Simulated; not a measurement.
In:
```
In
1.0
    2.58523    -4.33082     0.00000
    2.58523     4.33082     0.00000
    0.00000     0.00000     5.05122
In
4
Direct
  0.84372   0.15628   0.91512
  0.34372   0.65628   0.58488
  0.15628   0.84372   0.08488
  0.65628   0.34372   0.41512
```

This is the PBEsol-relaxed structure.

Question: All from PBEsol in a plane-wave PAW code, unless another level is named. Give the highest zone-centre frequency.

Answer: 4.73 THz.

Question: Predict the bulk modulus (Birch–Murnaghan fit).

Answer: 39.1 GPa.

Space group Cmce. The start of the workflow was typed in or built on a structure type; neither database checked (COD, Materials Project) lists it. It is not the phase usual at ambient conditions (space group No. 139). The PBEsol relaxation kept the symmetry of its start; its stability against distortions is not shown here. As this level gives no gap, phonon frequencies hold no LO–TO term and depend on the k-mesh and smearing (Fermi–Dirac, 0.1 eV here).

Potentials: the earlier of the program's two PAW sets. The files were generated under PBE; for other functionals the program regenerates the frozen cores, and for LDA and PBEsol the local potential too.
